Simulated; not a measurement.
C:
Space group P6₃/mmc (No. 194); a = b = 4.4569 Å, c = 2.5299 Å, α = β = 90.00°, γ = 120.00°

```csv
atom,site,symmetry,x,y,z
C,6h,mm2,0.1042,0.5521,0.2500
```

Relaxed at zero pressure with DFT-PBE with PAW potentials.

Q: The volume is raised by 9 % and shape and atoms relax at that volume. What pressure results, and how do the axes share the change?

A: -23.2 GPa; a 3.3 %, b 3.3 %, c 2.2 %; the energy rises by 51 meV/atom.

Q: The gap sampled on the k-mesh is 2.27 eV before. And after?

A: 2.22 eV.

Q: Give the new structure.

A: 
Space group P6₃/mmc (No. 194); a = b = 4.603 Å, c = 2.585 Å, α = β = 90.00°, γ = 120.00°

| atom | site | symmetry | x | y | z |
|---|---|---|---|---|---|
| C | 6h | mm2 | 0.1055 | 0.5527 | 0.2500 |

The phase is kept; no other phase was compared at this pressure.

Space group P6_3/mmc. The start of the workflow was typed in or built on a structure type. Its sites differ from those of the usual phase in this space group: another stacking or structure type. The cell was relaxed with PBE under the symmetry of its start; whether a distortion lowers the energy is not shown.

Potentials: the earlier of the program's two PAW sets.
